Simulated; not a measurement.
SnPd$_{3}$ (Cu3Au type, Pm-3m) under volume change, r²SCAN (plane waves, PAW), scaled uniformly.

| V (Å³/atom) | E − E(relaxed) (meV/atom) | P (GPa) |
|---|---|---|
| 14.577 | ? | ? |
| 15.058 | 34.2 | 12.17 |
| 15.539 | 8.0 | 5.51 |
| 16.019 | 0.0 | 0.01 |
| 16.500 | 7.0 | -4.53 |
| 16.980 | 26.4 | -8.26 |
| 17.461 | ? | ? |

**Question.** Complete the blanks.

**Answer.** 
- 17.461, E − E(relaxed) (meV/atom): 55.9
- 17.461, P (GPa): -11.31
- 14.577, E − E(relaxed) (meV/atom): 82.4
- 14.577, P (GPa): 20.24

**Question.** What does a third-order Birch–Murnaghan fit give for V₀, B₀ and B′?

**Answer.** V₀ = 16.02 Å³/atom, B₀ = 166 GPa, B′ = 5.4.

The workflow started from an entry of the Crystallography Open Database (COD), which files this formula under 2 space groups. Whether it is the stable phase at ambient conditions was not checked. Symmetry was held in the r²SCAN relaxation; of distortions, only those at the zone centre were tested. No spin polarisation was allowed. Spin–orbit coupling is left out wherever it is not named.

Potentials: the later of the program's two PAW sets.
